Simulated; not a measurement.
PbI2 in space group P3m1 (No. 156; Pearson symbol hP15), DFT-LDA with PAW potentials. The conduction-band minimum lies at A, with 1 equivalent valley. Second derivatives d²E/dk² of the lowest band at one valley (eV·Å²), along Cartesian directions:

```json
[
 {"direction": "[100]", "d²E/dk²": "36.76"},
 {"direction": "[010]", "d²E/dk²": "36.76"},
 {"direction": "[001]", "d²E/dk²": "8.002"},
 {"direction": "[110]", "d²E/dk²": "36.76"},
 {"direction": "[101]", "d²E/dk²": "22.38"},
 {"direction": "[011]", "d²E/dk²": "22.37"}
]
```

**Question.** Find the principal effective masses, the density-of-states mass and the conductivity mass.

**Answer.** Off-diagonal terms follow from H_xy = H[110] − (H_xx + H_yy)/2, and m*/mₑ = 7.620 eV·Å² over each eigenvalue: 0.21, 0.21, 0.95. One valley's DOS mass (m₁m₂m₃)^(1/3) = 0.34, conductivity mass 3/(Σ 1/mᵢ) = 0.28 mₑ.

**Question.** What effective density of states Nc follows at 300 K for parabolic valleys?

**Answer.** Nc = 2.509e19 × 1 × (0.34)^(3/2) ≈ 5.0e18 cm⁻³.

The workflow started from a Materials Project entry (that database holds measured and hypothetical structures alike); the Crystallography Open Database files this formula in space group No. 156, but the cells were not matched. It is not the phase usual at ambient conditions (space group No. 164). The LDA relaxation kept the symmetry of its start; whether a distortion lowers the energy is not shown. A crystal of weakly bound layers computed without a dispersion correction: the cell and the soft elastic constants depend strongly on that. Scalar-relativistic: spin–orbit coupling is off unless named, which matters more the heavier the elements.

Potentials: the later of the program's two PAW sets.

Edges and masses are those of Kohn–Sham bands, whose gap is no quasiparticle gap.
